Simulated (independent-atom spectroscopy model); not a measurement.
Model calculation of the specular X-ray reflectivity by Parratt recursion with Névot-Croce roughness and Henke factors; no beam divergence or background; θ is the grazing angle of incidence, not 2θ. Photon energy 6930.3 eV (λ = 1.7890 Å).

Question: A film of CaF₂ lies on SiC (density 3.21 g/cm³, roughness 0.18 nm). What thickness, density and surface roughness give this curve?

(θ (°), log₁₀ R): (0.070, -0.01), (0.090, -0.01), (0.110, -0.02), (0.130, -0.02), (0.150, -0.03), (0.170, -0.03), (0.190, -0.04), (0.210, -0.05), (0.230, -0.06), (0.250, -0.08), (0.270, -0.14), (0.290, -0.70), (0.310, -0.76), (0.330, -1.12), (0.350, -1.05), (0.370, -1.41), (0.390, -1.67), (0.410, -1.54), (0.430, -1.62), (0.450, -1.93), (0.470, -2.10), (0.490, -1.98), (0.510, -1.99), (0.530, -2.21), (0.550, -2.46), (0.570, -2.41), (0.590, -2.32), (0.610, -2.40), (0.630, -2.65), (0.650, -2.81), (0.670, -2.69), (0.690, -2.63), (0.710, -2.74), (0.730, -2.99), (0.750, -3.09), (0.770, -2.96), (0.790, -2.90), (0.810, -3.02), (0.830, -3.26), (0.850, -3.35), (0.870, -3.21), (0.890, -3.15), (0.910, -3.26), (0.930, -3.50), (0.950, -3.60), (0.970, -3.45), (0.990, -3.37), (1.010, -3.46), (1.030, -3.70), (1.050, -3.83), (1.070, -3.68), (1.090, -3.58), (1.110, -3.65), (1.130, -3.88), (1.150, -4.05), (1.170, -3.91), (1.190, -3.78), (1.210, -3.82), (1.230, -4.03), (1.250, -4.25)

Answer: The curve was made with thickness 48.2 nm, density 2.8 g/cm³ and roughness 0.51 nm. In a fit the fringe spacing fixes the thickness, the fringe contrast the density (the film is lighter than the substrate, whose critical angle can dominate), and the decay at high angle the roughness. Three successive clear minima on this grid, from 0.95° to 1.15°, give λ/(2Δsin θ) ≈ 51 nm without a refraction correction.
